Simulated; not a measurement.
Given:

VGe:
```cif
data_GeV
_chemical_formula_sum 'Ge1 V1'
_space_group_name_H-M_alt 'P 1'
_space_group_IT_number 1
_cell_length_a 3.55044
_cell_length_b 3.55044
_cell_length_c 3.55044
_cell_angle_alpha 60.000
_cell_angle_beta 60.000
_cell_angle_gamma 60.000
loop_
_space_group_symop_operation_xyz
  'x, y, z'
loop_
_atom_site_label
_atom_site_type_symbol
_atom_site_fract_x
_atom_site_fract_y
_atom_site_fract_z
_atom_site_occupancy
Ge1 Ge 0.00000 0.00000 0.00000 1
V1 V 0.50000 0.50000 0.50000 1
```
The run is spin-polarised, in the one order tried: ferromagnetic.

This is the PBE-relaxed structure.

**Question.** All from PBE in a plane-wave PAW code, unless another level is named. Predict the Bader charges.

**Answer.** Ge -0.92, V +0.92 e.

Space group Fm-3m (rock salt). The cell is a constructed one: a structure type filled with these elements; neither database checked (COD, Materials Project) lists it. Its standing as an ambient phase is unchecked. The PBE relaxation kept the symmetry of its start; whether a distortion lowers the energy is not shown. Magnetic state: ferromagnetic, the only order run, not a proven ground state. The cell computed holds one magnetic atom, so no antiferromagnetic order was within reach.

Potentials: the later of the program's two PAW sets.
